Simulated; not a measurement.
The relaxed structure here is a generated cell of SiNi: the first start was made by placing the elements on the sites of a structure type, and the end was not matched to a known phase here, so it may be hypothetical. Known forms of SiNi include space group No. 62.

A relaxed structure of SiNi. Space group Cmme (No. 67). The numbers are results of PBE (plane waves to 420 eV, PAW, scalar-relativistic), not measurements.

```cif
data_Ni4Si4
_chemical_formula_sum 'Si4 Ni4'
_space_group_name_H-M_alt 'P 1'
_space_group_IT_number 1
_cell_length_a 5.22065
_cell_length_b 5.22065
_cell_length_c 4.23378
_cell_angle_alpha 90.000
_cell_angle_beta 90.000
_cell_angle_gamma 95.412
loop_
_space_group_symop_operation_xyz
  'x, y, z'
loop_
_atom_site_label
_atom_site_type_symbol
_atom_site_fract_x
_atom_site_fract_y
_atom_site_fract_z
_atom_site_occupancy
Si1 Si 0.25000 0.75000 0.23871 1
Si2 Si 0.75000 0.25000 0.76129 1
Si3 Si 0.25000 0.25000 0.50000 1
Si4 Si 0.75000 0.75000 0.50000 1
Ni1 Ni 0.91754 0.41754 0.24814 1
Ni2 Ni 0.58246 0.08246 0.24814 1
Ni3 Ni 0.08246 0.58246 0.75186 1
Ni4 Ni 0.41754 0.91754 0.75186 1
```

```yaml
volume_per_atom: 14.36 Å³
band_gap: no gap (metallic)
Density of states at the Fermi level: about 0.57 states/eV/atom (0.05 eV Fermi–Dirac broadening, 9×9×11 k-mesh)
shortest_distances: Ni–Si 2.28 Å; Ni–Ni 2.35 Å; Si–Si 2.84 Å
k-mesh: 9×9×11
```

Band energies at high-symmetry points (eV from the Fermi level; labels of this space group; no spin-orbit coupling), from −5 eV up to 2.8 eV:

| point | energies |
|---|---|
| Γ | -4.54 -4.51 -4.16 -3.66 -3.42 -3.04 -2.95 -2.85 -2.71 -2.67 -2.39 -2.26 -2.21 -2.10 -2.10 -1.62 -1.55 -1.52 -1.26 -1.18 -0.87 0.53 0.66 1.24 1.79 2.45 2.47 |
| Y | -4.53 -4.45 -3.95 -3.83 -3.66 -3.58 -3.47 -3.37 -3.31 -2.75 -2.65 -2.62 -2.62 -2.48 -2.11 -2.04 -1.89 -1.86 -1.65 -1.53 -1.17 -0.64 1.01 1.24 1.33 1.37 1.49 2.17 2.29 2.71 |
| C0 | -4.58 -4.45 -3.97 -3.88 -3.61 -3.58 -3.46 -3.37 -3.33 -2.78 -2.66 -2.62 -2.60 -2.48 -2.13 -2.01 -1.94 -1.88 -1.66 -1.40 -1.17 -0.61 0.83 1.13 1.18 1.55 1.66 2.02 2.33 2.70 2.76 |
| Σ0 | -4.58 -4.45 -3.97 -3.88 -3.61 -3.58 -3.46 -3.37 -3.33 -2.78 -2.66 -2.62 -2.60 -2.48 -2.13 -2.01 -1.94 -1.88 -1.66 -1.40 -1.17 -0.61 0.83 1.13 1.18 1.55 1.66 2.02 2.33 2.70 2.76 |
| Z | -4.95 -4.07 -4.04 -3.58 -3.34 -3.24 -3.17 -2.62 -2.55 -2.54 -2.32 -2.15 -2.14 -1.77 -1.68 -1.60 -1.39 -1.12 -1.03 -0.76 -0.73 -0.30 0.36 0.82 1.47 1.79 2.45 |
| A0 | -4.74 -4.10 -3.25 -3.23 -3.07 -3.02 -2.88 -2.85 -2.77 -2.63 -2.59 -2.58 -2.44 -1.90 -1.75 -1.65 -1.56 -1.44 -1.37 -0.81 -0.79 2.09 2.21 2.80 2.83 |
| E0 | -4.74 -4.10 -3.25 -3.23 -3.07 -3.02 -2.88 -2.85 -2.77 -2.63 -2.59 -2.58 -2.44 -1.90 -1.75 -1.65 -1.56 -1.44 -1.37 -0.81 -0.79 2.09 2.21 2.80 2.83 |
| T | -4.73 -4.11 -3.23 -3.20 -3.05 -3.03 -2.81 -2.81 -2.76 -2.69 -2.61 -2.58 -2.54 -1.91 -1.76 -1.67 -1.56 -1.44 -1.37 -0.80 -0.78 2.38 2.52 2.62 2.68 |

No spin polarisation in the result. A magnetic state may lie lower.

The run could not lose the symmetry of its start, so the end can be a saddle point.

It was reached from a disturbed copy of a P4₂/mmc (No. 131) cell (AFLOW prototype AB_tP4_131_c_e (B17, as in PtS)), against which it lies -0.15 eV/atom.
